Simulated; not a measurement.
Crystals of one structure type (rock salt), relaxed and computed with an electronic-structure code at the r²SCAN level (PAW).

```tsv
crystal	a (Å)	gap (eV)	ΔH_f (eV/atom)	B₀ by P(V) fit (GPa)
TiN	4.232	none	-1.93	296
YN	(withheld)	(withheld)	(withheld)	(withheld)
ZrN	4.586	none	-1.93	262
NbN	4.411	none	-1.10	323
```

Q: Complete the blanks.

A: 
- YN, a (Å): 4.896
- YN, gap (eV): 0.58
- YN, ΔH_f (eV/atom): -1.97
- YN, B₀ by P(V) fit (GPa): 169

All cells were relaxed under the symmetry of their starts (and spin orders); stability against distortions was not tested throughout. Rows with no word on spin ran without spin polarisation. Spin–orbit coupling is left out wherever it is not named.

Potentials: the later of the program's two PAW sets.

Formation energies count from the lowest solids of the elements computed at the same level, not from gases.
